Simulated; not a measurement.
What DFT gives for YbCu$_{4}$Ni

```
CELL_PARAMETERS angstrom
0.00000 3.44560 3.44560
3.44560 0.00000 3.44560
3.44560 3.44560 0.00000
ATOMIC_POSITIONS crystal
Cu 0.37413 0.37413 0.37413
Cu 0.87761 0.37413 0.37413
Cu 0.37413 0.37413 0.87761
Cu 0.37413 0.87761 0.37413
Ni 0.00000 0.00000 0.00000
Yb 0.75000 0.75000 0.75000
```

Method: PBE, no spin polarisation; PAW, plane waves to 420 eV, 6×6×6 Γ-centred mesh, fermi-dirac occupations (width 0.1 eV), atoms fixed.

(1) What do density and ELF say about some of the short contacts?

(2) Are the atoms at rest?

(3) Is it stable against the elements?

(4) Metal or insulator?

(5) How is the charge shared?

(6) Is the cell too large or too small?

Origin: a known structure type with other elements, at an estimated volume, so it need not be a known compound. Caveats: no spin polarisation, so a magnetic state may lie lower; f levels without a U or exact exchange are poorly placed.

Answers

(1) Cu–Cu at 2.42 Å: least valence density 0.35 e/Å³ and ELF 0.24 there. Ni–Cu at 2.86 Å: least valence density 0.19 e/Å³ and ELF 0.25 there. Yb–Cu at 2.86 Å: least valence density 0.19 e/Å³ and ELF 0.12 there. These are pseudo-fields; inside the PAW spheres they differ from the all-electron ones.

(2) Nearly at rest: the largest force is 0.046 eV/Å.

(3) -0.07 eV an atom against the elements' usual phases (free molecules for gases, crystals otherwise, with no correction for O₂ or N₂), so it is bound against them; other compounds may still compete. Relaxing would lower it.

(4) It is a metal, with about 3.7 states/eV a cell as the mean within 0.25 eV of the Fermi level, mostly Yb f (27 %), Ni d (24 %) and Yb d (19 %).

(5) Bader charges in e: Yb +1.31, Cu -0.26, Ni -0.29. In the mean Yb gives up most and Ni takes most.

(6) The pressure is 5.6 GPa (compression positive), so with the atoms held at these fractions the cell would first expand.

Run time: the run behind this (6 atoms in its input) took 75 s of wall time on one thread (processor not recorded). The program was a development build.
